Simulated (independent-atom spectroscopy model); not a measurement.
Simulated: angle-resolved photoelectron peak ratio of a uniform film on a substrate, with effective attenuation lengths from TPP-2M inelastic mean free paths (nominal band gaps) corrected for elastic scattering by the single-scattering albedo, Dirac-Hartree-Slater cross sections, magic-angle geometry in the dipole approximation. Angles are from the surface normal. Film MoSe₂ (6.47 g/cm³) on GaAs (5.32 g/cm³), photon energy 5414.7 eV, peaks Mo 2p3/2 (film) and As 2p3/2 (substrate).

Attenuation lengths: 3.93 nm for the film peak in the film, 5.35 nm for the substrate peak in the film and 6.23 nm in the substrate.

Q: The model is R = R∞·[1 − exp(−d/(L_f cos θ))]/exp(−d/(L_s cos θ)), with L_f and L_s the lengths of the film and substrate peaks in the film, and R∞ = 1.285 the ratio of the two bulk signals. How thick is the film?

```tsv
emission angle (°)	film/substrate ratio
0	0.214
10	0.217
20	0.228
30	0.249
40	0.283
45	0.308
50	0.341
55	0.385
```

A: d = 0.63 nm. At normal emission 1 − exp(−d/L_f) = 0.148 and exp(−d/L_s) = 0.889, which gives R ≈ 0.214.
